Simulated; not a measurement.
Crystals of one structure type (rock salt) and one family of elements, relaxed and computed with PBEsol in a plane-wave PAW code.

```csv
crystal,V (Å³/atom),K_Hill (GPa)
LiCl,16.23,35.1
LiI,25.70,22.6
CsF,26.41,25.4
KCl,30.42,18.5
RbCl,35.02,16.5
RbBr,40.07,?
KI,43.00,12.2
```

Task: Fit a straight line to ln K against ln V and predict the withheld value.

Result: Least squares on the 6 shown rows: ln K = -1.08 × ln V + (6.629), with a scatter of 7 %. For RbBr this gives 14.1. The run itself gave 13.9, within the scatter.

All cells were relaxed under the symmetry of their starts (and spin orders); stability against distortions was not tested throughout. Spin–orbit coupling is left out wherever it is not named.

Potentials: the later of the program's two PAW sets.
